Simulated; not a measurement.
Here is the system:

V$_{2}$O$_{5}$:
```cif
data_O10V4
_chemical_formula_sum 'V4 O10'
_space_group_name_H-M_alt 'C2/m'
_space_group_IT_number 12
_space_group_name_Hall '-C 2y'
_cell_length_a 11.01416
_cell_length_b 2.86611
_cell_length_c 5.24659
_cell_angle_alpha 90.000
_cell_angle_beta 94.358
_cell_angle_gamma 90.000
loop_
_space_group_symop_operation_xyz
  'x, y, z'
  '-x, -y, -z'
  '-x, y, -z'
  'x, -y, z'
  'x+1/2, y+1/2, z'
  '-x+1/2, -y+1/2, -z'
  '-x+1/2, y+1/2, -z'
  'x+1/2, -y+1/2, z'
loop_
_atom_site_label
_atom_site_type_symbol
_atom_site_symmetry_multiplicity
_atom_site_Wyckoff_symbol
_atom_site_fract_x
_atom_site_fract_y
_atom_site_fract_z
_atom_site_occupancy
V1 V 4 i 0.14291 0.00000 0.36286 1
O1 O 2 c 0.50000 0.50000 0.50000 1
O2 O 4 i 0.11787 0.50000 0.16474 1
O3 O 4 i 0.30898 0.00000 0.36984 1
```
(The calculation used a cell of 7 atoms; values per cell refer to that cell.)

This is the r²SCAN+D4-relaxed structure.

Task: All from r²SCAN+D4 in a plane-wave PAW code, unless another level is named. Predict the Bader charges.

Result: V +2.35, O -1.00 to -0.89 e.

The workflow started from a Materials Project entry (that database holds measured and hypothetical structures alike); the Crystallography Open Database copy checked does not list it. COD files the formula under space group No. 31, 59, so this cell is another polymorph or a model. Its standing as an ambient phase is unchecked. The cell was relaxed with r²SCAN+D4 under the symmetry of its start; whether a distortion lowers the energy is not shown. The run is not spin-polarised. No Hubbard U is applied.

Potentials: the later of the program's two PAW sets.
